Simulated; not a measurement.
A starting guess for BaTe:

```yaml
crystal:
  lattice:
    - [0.00000, 3.49300, 3.49300]
    - [3.49300, 0.00000, 3.49300]
    - [3.49300, 3.49300, 0.00000]
  atoms:
    - { symbol: Ba, position: [0.00000, 0.00000, 0.00000] }
    - { symbol: Te, position: [0.50000, 0.50000, 0.50000] }
```

Problem. What pressure does plane-wave PAW PBEsol find here?

Solution. -0.6 GPa.

Problem. Cell and atoms are relaxed under the start's symmetry. What changes?

Solution. The volume shrinks by 1.9 % and the energy changes by -1 meV/atom; space group Fm-3m. Structure at the end of this first relaxation, on a coarse k-mesh:
```yaml
crystal:
  lattice:
    - [0.00000, 3.47095, 3.47095]
    - [3.47095, 0.00000, 3.47095]
    - [3.47095, 3.47095, 0.00000]
  atoms:
    - { symbol: Ba, position: [0.00000, 0.00000, 0.00000] }
    - { symbol: Te, position: [0.50000, 0.50000, 0.50000] }
```

The PBEsol relaxation kept the symmetry of its start. Scalar-relativistic: spin–orbit coupling is off unless named, which matters more the heavier the elements.

Potentials: the later of the program's two PAW sets.
